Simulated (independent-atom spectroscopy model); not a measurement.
NdSbPt: electron backscattering and penetration

Material: NdSbPt, density 10.467 g/cm³ (from a DFT-relaxed cell). Monte Carlo simulation with 6000 electron tracks, free-atom Dirac elastic cross sections and the Joy-Luo stopping power; no straggling, secondaries or channelling.

Beam tilt 45° from the normal.

| beam (keV) | backscatter coefficient | mean exit energy / beam energy | depth holding 99 % of tracks (nm) | median deposition depth (nm) | radius holding 90 % of exits (nm) |
| --- | --- | --- | --- | --- | --- |
| 2 | 0.51 | 0.74 | 33 | 7.8 | 16 |
| 20 | 0.54 | 0.80 | 890 | 240 | 480 |
| 50 | 0.56 | 0.80 | 3800 | 1100 | 2100 |

Run: 1.6 s of CPU time on 1 thread of Intel(R) Xeon(R) Processor @ 2.60GHz (shared host), peak memory 0.87 GiB.
